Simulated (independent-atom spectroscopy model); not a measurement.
## SrMgCrP₂O₈: ion backscattering

Material: SrMgCrP₂O₈, density 3.622 g/cm³ (from a DFT-relaxed cell). Simulated ion backscattering from a thin film (Rutherford cross sections with L'Ecuyer screening, mean atomic weights, no energy loss or resonances); ideal resolution, and atoms about as light as the ion give no peak.

Conditions: 3 MeV ⁷Li ions, scattering angle 170°.

```
energy (keV)  assignment  relative intensity  kinematic factor  cross section (b/sr)
         463           O                23.7            0.1544                0.0552
         922          Mg                 8.6            0.3074                 0.159
        1201           P                28.6            0.4005                 0.266
        1750          Cr                39.1            0.5834                 0.728
        2182          Sr               100.0            0.7272                  1.86
```
